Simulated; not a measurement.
Input, command and steps of a relaxation.

```yaml
crystal:
  lattice:
    - [4.9014864387, 0.0, 0.0]
    - [-2.4507432193, 4.2448117722, 0.0]
    - [0.0, 0.0, 3.9546083766]
  atoms:
    - { symbol: Al, position: [0.5, 0.0, 0.0] }
    - { symbol: Al, position: [0.5, 0.5, 0.0] }
    - { symbol: Al, position: [0.0, 0.5, 0.0] }
    - { symbol: V, position: [0.0, 0.0, 0.0], spin: 0.88 }
    - { symbol: V, position: [0.3333333333, 0.6666666667, 0.5], spin: 0.32 }
    - { symbol: V, position: [0.6666666667, 0.3333333333, 0.5], spin: 0.32 }
basis:
  ecutwfc: 420
kpoints:
  mp_grid: { grid: [6, 6, 4] }
hamiltonian:
  xc: pbe
scf:
  occupations: { method: gaussian, width: 0.1 }
  lower_state_search: "off"
output:
  forces: true
  stress: true
  eigenvalues: true
  populations: true
magnetization:
  spin_polarized: true
relax:
  adjacent_minimum: "off"
  f_tol: 0.04
  max_steps: 70
  cell: { stress_tol: 0.4 }
```

```bash
dft run input.yaml --threads 1 --pin off --max-ram 2560MiB --backend cpu --events-out ev --progress --plain --runs-dir out
```

Level of theory: DFT PBE, scalar-relativistic, plane waves, PAW.

Of 5 frames 5 are shown, positions in Å and forces in eV/Å; the SCF threshold varies from step to step. Steps run on the plane waves of an earlier cell, with a Pulay correction in the pressure. The basis is chosen afresh for the last frame, the zero of the energies, and at times for earlier ones too; energy and pressure step there, also at an unchanged geometry. 

```xyz
6
Lattice="4.9015 0.0000 0.0000 -2.4507 4.2448 0.0000 0.0000 0.0000 3.9546" Properties=species:S:1:pos:R:3:forces:R:3 pbc="T T T" step=1 free_energy_over_end_meV_per_atom=273.96 pressure_GPa=32.65
Al    2.4507    0.0000    0.0000    0.0000    0.0000    0.0000
Al    1.2254    2.1224    0.0000    0.0000    0.0000    0.0000
Al   -1.2254    2.1224    0.0000    0.0000    0.0000    0.0000
V     0.0000    0.0000    0.0000    0.0000    0.0000    0.0000
V     0.0000    2.8299    1.9773    0.0000    0.0000    0.0000
V     2.4507    1.4149    1.9773    0.0000    0.0000    0.0000
6
Lattice="5.1032 0.0000 0.0000 -2.5516 4.4195 0.0000 0.0000 0.0000 4.1354" Properties=species:S:1:pos:R:3:forces:R:3 pbc="T T T" step=2 free_energy_over_end_meV_per_atom=42.35 pressure_GPa=10.04
Al    2.5516    0.0000    0.0000    0.0000    0.0000    0.0000
Al    1.2758    2.2097    0.0000    0.0000    0.0000    0.0000
Al   -1.2758    2.2097    0.0000    0.0000    0.0000    0.0000
V     0.0000    0.0000    0.0000    0.0000    0.0000    0.0000
V     0.0000    2.9463    2.0677    0.0000    0.0000    0.0000
V     2.5516    1.4732    2.0677    0.0000    0.0000    0.0000
6
Lattice="5.1998 0.0000 0.0000 -2.5999 4.5032 0.0000 0.0000 0.0000 4.2337" Properties=species:S:1:pos:R:3:forces:R:3 pbc="T T T" step=3 free_energy_over_end_meV_per_atom=6.33 pressure_GPa=2.20
Al    2.5999    0.0000    0.0000    0.0000    0.0000    0.0000
Al    1.3000    2.2516    0.0000    0.0000    0.0000    0.0000
Al   -1.3000    2.2516    0.0000    0.0000    0.0000    0.0000
V     0.0000    0.0000    0.0000    0.0000    0.0000    0.0000
V     0.0000    3.0021    2.1169    0.0000    0.0000    0.0000
V     2.5999    1.5011    2.1169    0.0000    0.0000    0.0000
6
Lattice="5.2340 0.0000 0.0000 -2.6170 4.5328 0.0000 0.0000 0.0000 4.2663" Properties=species:S:1:pos:R:3:forces:R:3 pbc="T T T" step=4 free_energy_over_end_meV_per_atom=4.24 pressure_GPa=-0.10
Al    2.6170    0.0000    0.0000    0.0000    0.0000    0.0000
Al    1.3085    2.2664    0.0000    0.0000    0.0000    0.0000
Al   -1.3085    2.2664    0.0000    0.0000    0.0000    0.0000
V     0.0000    0.0000    0.0000    0.0000    0.0000    0.0000
V     0.0000    3.0218    2.1331    0.0000    0.0000    0.0000
V     2.6170    1.5109    2.1331    0.0000    0.0000    0.0000
6
Lattice="5.2340 0.0000 0.0000 -2.6170 4.5328 0.0000 0.0000 0.0000 4.2663" Properties=species:S:1:pos:R:3:forces:R:3 pbc="T T T" step=5 free_energy_over_end_meV_per_atom=0.00 pressure_GPa=0.33
Al    2.6170    0.0000    0.0000    0.0000    0.0000    0.0000
Al    1.3085    2.2664    0.0000    0.0000    0.0000    0.0000
Al   -1.3085    2.2664    0.0000    0.0000    0.0000    0.0000
V     0.0000    0.0000    0.0000    0.0000    0.0000    0.0000
V     0.0000    3.0218    2.1331    0.0000    0.0000    0.0000
V     2.6170    1.5109    2.1331    0.0000    0.0000    0.0000
```

The start puts this composition into another compound's structure type, which needn't suit it. At the end the space group is P6/mmm (tolerance 0.05 Å).

The run took 110 s on 1 thread of Arm Neoverse N1, with other jobs on the host, peak memory 0.43 GiB.

The k mesh is coarse.